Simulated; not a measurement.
The relaxed structure here is a generated cell of CdTe: the first start was made by placing the elements on the sites of a structure type, and the end was not matched to a known phase here, so it may be hypothetical. Known forms of CdTe include space group No. 216.

One stationary structure of CdTe. Space group Pm-3m (No. 221), AFLOW prototype AB_cP6_221_c_d (as in NbO). The numbers are results of PBEsol (plane waves to 420 eV, PAW, scalar-relativistic), not measurements.

```cif
data_Cd3Te3
_chemical_formula_sum 'Te3 Cd3'
_space_group_name_H-M_alt 'Pm-3m'
_space_group_IT_number 221
_space_group_name_Hall '-P 4 2 3'
_cell_length_a 5.78463
_cell_length_b 5.78463
_cell_length_c 5.78463
_cell_angle_alpha 90.000
_cell_angle_beta 90.000
_cell_angle_gamma 90.000
loop_
_atom_site_label
_atom_site_type_symbol
_atom_site_symmetry_multiplicity
_atom_site_Wyckoff_symbol
_atom_site_fract_x
_atom_site_fract_y
_atom_site_fract_z
_atom_site_occupancy
Te1 Te 3 c 0.00000 0.50000 0.50000 1
Cd1 Cd 3 d 0.00000 0.00000 0.50000 1
```

| Property | Value |
|---|---|
| Volume per atom | 32.26 Å³ |
| Band gap | zero (metallic) |
| Density of states at the Fermi level | about 0.84 states/eV/atom (0.05 eV Fermi–Dirac broadening, 8×8×8 k-mesh) |
| Shortest distances | Cd–Te 2.89 Å |
| k-mesh | 8×8×8 |

Band energies at high-symmetry points (eV from the Fermi level; labels of this space group; no spin-orbit coupling), from −5 eV up to 4.2 eV:

```csv
point,energies
Γ,-3.88 -3.88 -3.88 -2.40 -2.40 -2.40 -1.81 -0.87 -0.87 -0.21 -0.21 -0.21 4.14 4.14 4.14
X,-3.97 -3.63 -3.13 -3.13 -3.01 -3.01 -1.54 -0.99 -0.44 -0.44 1.99 3.03 3.03 3.34 3.61 4.20
M,-3.63 -3.63 -2.78 -2.78 -2.24 -1.12 0.06 0.14 0.95 1.95 2.81 2.81 3.95 3.95
R,-3.04 -1.01 0.26 0.26 0.26 0.43 0.43 3.80 3.80 3.80 4.18 4.18 4.18
```

No spin polarisation in the result.

The run could not lose the symmetry of its start: the end is stationary, and may be a saddle point rather than a minimum.

All atoms sit on sites fixed by symmetry, so only the cell could relax.
